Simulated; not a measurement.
Each is relaxed and computed with plane-wave PAW r²SCAN. Which is the only one with a gap?
A. Mo2C, P-3m1 (Mo on 2d, C on 1b)
B. Hf5Ge3, P6_3/mcm (Hf on 4d, Hf on 6g, Ge on 6g)
C. BaGa2H2, P-3m1 (Ba on 1a, Ga on 2d, H on 2d)
D. Li2HfN2, P-3m1 (Li on 2d, Hf on 1a, N on 2d)

D, Li2HfN2, P-3m1 (Li on 2d, Hf on 1a, N on 2d). Li2HfN2: gap 2.27 eV (indirect); Mo2C: metal; Hf5Ge3: metal; BaGa2H2: metal. Standing as an ambient phase not checked: Li2HfN2, P-3m1 (Li on 2d, Hf on 1a, N on 2d); Mo2C, P-3m1 (Mo on 2d, C on 1b); Hf5Ge3, P6_3/mcm (Hf on 4d, Hf on 6g, Ge on 6g); BaGa2H2, P-3m1 (Ba on 1a, Ga on 2d, H on 2d). All cells were relaxed under the symmetry of their starts (and spin orders); stability against distortions was not tested throughout. Rows with no word on spin ran without spin polarisation. Spin–orbit coupling is left out wherever it is not named.

Potentials: the later of the program's two PAW sets.
